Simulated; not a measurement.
An input:

Input:
```yaml
crystal:
  lattice:
    - [-1.406430275, 1.406430275, 2.2588526281]
    - [1.406430275, -1.406430275, 2.2588526281]
    - [1.406430275, 1.406430275, -2.2588526281]
  atoms:
    - { symbol: Ga, position: [0.0, 0.0, 0.0] }
kpoints:
  mp_grid: { grid: [20, 20, 20] }
hamiltonian:
  xc: r2scan
  pseudopotentials: { paw: { folder: ./paw }, kind: paw }
scf:
  occupations: { method: gaussian, width: 0.1 }
relax:
  f_tol: 0.002
  max_steps: 60
  cell: { stress_tol: 0.015 }
output: { eigenvalues: true }
```

Question: How many symmetry operations and irreducible k-points will the run report?

Answer: 16 operations, 641 of 8000 k-points.

Question: With a cutoff of 500 eV, how many plane waves at Γ?

Answer: 461.

It took very roughly 29 core-seconds on shared server cores.

Space group I4/mmm (body-centred tetragonal). The workflow started from a Materials Project entry (that database holds measured and hypothetical structures alike); the Crystallography Open Database copy checked does not list it. It is not the phase usual at ambient conditions (space group No. 64). The cell was relaxed with r²SCAN under the symmetry of its start; its stability against distortions is not shown here.

Potentials: the earlier of the program's two PAW sets. The files were generated under PBE; for other functionals the program regenerates the frozen cores, and for LDA and PBEsol the local potential too.

The program is a plane-wave DFT code.
